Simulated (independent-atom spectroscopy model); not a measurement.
X-ray reflectivity of Be / InP

Calculated: specular X-ray reflectivity by Parratt recursion with Névot-Croce roughness and Henke factors; no beam divergence or background; θ is the grazing angle of incidence, not 2θ. Photon energy 6930.3 eV; layers from the top.

```
layer  density (g/cm³)  thickness (nm)  roughness of its top (nm)
   Be              1.7            2.73                       0.18
  InP             4.81       substrate                        0.6
```

```
θ (°)  log₁₀ R
  0.1    -0.02
 0.15    -0.03
  0.2    -0.05
 0.25    -0.07
  0.3    -0.13
 0.35    -0.42
  0.4    -1.01
 0.45    -1.42
  0.5    -1.75
 0.55    -2.05
  0.6    -2.32
 0.65    -2.58
  0.7    -2.83
 0.75    -3.09
  0.8    -3.36
 0.85    -3.63
  0.9    -3.92
 0.95    -4.20
    1    -4.44
 1.05    -4.57
  1.1    -4.58
 1.15    -4.51
  1.2    -4.44
 1.25    -4.38
  1.3    -4.33
 1.35    -4.31
  1.4    -4.29
 1.45    -4.29
  1.5    -4.30
 1.55    -4.32
  1.6    -4.34
 1.65    -4.37
  1.7    -4.41
 1.75    -4.46
  1.8    -4.51
 1.85    -4.56
  1.9    -4.62
 1.95    -4.69
    2    -4.76
 2.05    -4.84
  2.1    -4.92
 2.15    -5.00
  2.2    -5.09
 2.25    -5.18
  2.3    -5.28
 2.35    -5.38
  2.4    -5.49
 2.45    -5.59
  2.5    -5.70
 2.55    -5.80
  2.6    -5.90
 2.65    -5.98
  2.7    -6.06
 2.75    -6.11
  2.8    -6.15
 2.85    -6.18
  2.9    -6.20
 2.95    -6.21
    3    -6.21
 3.05    -6.21
```

The reflectivity stays below one half from 0.35° on. Away from its ends the grid shows 1 minimum deeper than 0.02 in log₁₀ R, and log₁₀ R is -6.2 at 3.05°.
